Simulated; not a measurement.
# Notes on a calculation: CmF3 in the BiF3-type structure

The computed numbers are results of PBE+U (U_eff = 4 eV on Cm 5f), scalar-relativistic (collinear spin) in a plane-wave PAW code at 420 eV, Γ-centred 8×8×8 mesh, 0.05 eV Gaussian smearing; PAW files: the program's generated set soft_2.

The structure was built from a prototype; whether the compound forms in it isn't claimed.

The start:

```cif
data_structure
_symmetry_space_group_name_H-M 'P 1'
_symmetry_Int_Tables_number 1
_cell_length_a 4.0924
_cell_length_b 4.0924
_cell_length_c 4.0924
_cell_angle_alpha 60.000
_cell_angle_beta 60.000
_cell_angle_gamma 60.000
_cell_volume 48.46
loop_
_atom_site_label
_atom_site_type_symbol
_atom_site_fract_x
_atom_site_fract_y
_atom_site_fract_z
_atom_site_occupancy
Cm1 Cm 0.00000 0.00000 0.00000 1
F1 F 0.50000 0.50000 0.50000 1
F2 F 0.25000 0.25000 0.25000 1
F3 F 0.75000 0.75000 0.75000 1
```

Moments typed, the run going on from the state of an earlier one (μB, in the order of the atoms): 7.19, 0.0, 0.0, 0.0.

The runs in order:

```csv
run,level,k-mesh,kind,V (Å³/atom),P (GPa),E − E(final) (meV/atom),gap on the mesh (eV),largest moment (μB)
1,PBE+U,6×6×6,fixed cell,12.12,-0.2,–,5.34,6.61
2,PBE+U,8×8×8,fixed cell,12.12,-0.2,0.1,5.34,6.61
3,PBE+U,8×8×8,fixed cell,12.07,0.3,0.1,5.36,6.60
4,PBE+U,8×8×8,fixed cell,12.10,0.0,0.0,5.35,6.60
```

The cell is relaxed to zero pressure at this level.

The final structure (symmetry read at 0.01 Å). The structure is cubic, space group Fm-3m (No. 225). The conventional cell has a = 5.784 Å, b = 5.784 Å, c = 5.784 Å, α = 90.00°, β = 90.00°, γ = 90.00°. Cm (site symmetry m-3m) has 8 F at 2.50 Å as nearest neighbours. F (site symmetry m-3m) has 8 F at 2.50 Å as nearest neighbours. Around F (site symmetry -43m) lie 4 Cm at 2.50 Å and 4 F at 2.50 Å. (Neighbours are counted to 15 % beyond the shortest distance.)

- Of 6 converged starts of the open shells, 6 reached the lowest state found.
- Among 5 magnetic starts the lowest energy, to 0.5 meV/atom, came from: ferromagnetic; antiferromagnetic, doubled cell, propagation vector (0, 0, 1/2); antiferromagnetic, doubled cell, propagation vector (0, 1/2, 1/2); small parallel starting moments. The next state (no spin polarisation) lies 1956.2 meV/atom higher.
- At the final geometry the gap, band path included, is 5.35 eV and the site spin moments are Cm 6.60 μB.
- The equation of state gives B0 = 132 GPa and B0′ = 4.8.
- The elastic tensor is not positive definite, so the structure is mechanically unstable (smallest eigenvalue -24 GPa).
- The runs in the table took roughly 0.7 core-minutes.

**Why it comes out so.**

Hund's first rule gives Cm³⁺ with 7 f electrons 7 unpaired spins, a spin moment of 7 μB; the run has 6.60 μB on Cm (atomic spheres) and 7.08 f electrons on orthogonalised orbitals. The moment is close to the ion's, so in this run the shell is localised and nearly fully polarised.

Scalar-relativistic only: spin–orbit splittings of the heavy atoms' levels are missing. The run wasn't fully tested for a lower electronic state. Site moments are of spin, integrated over atomic spheres.
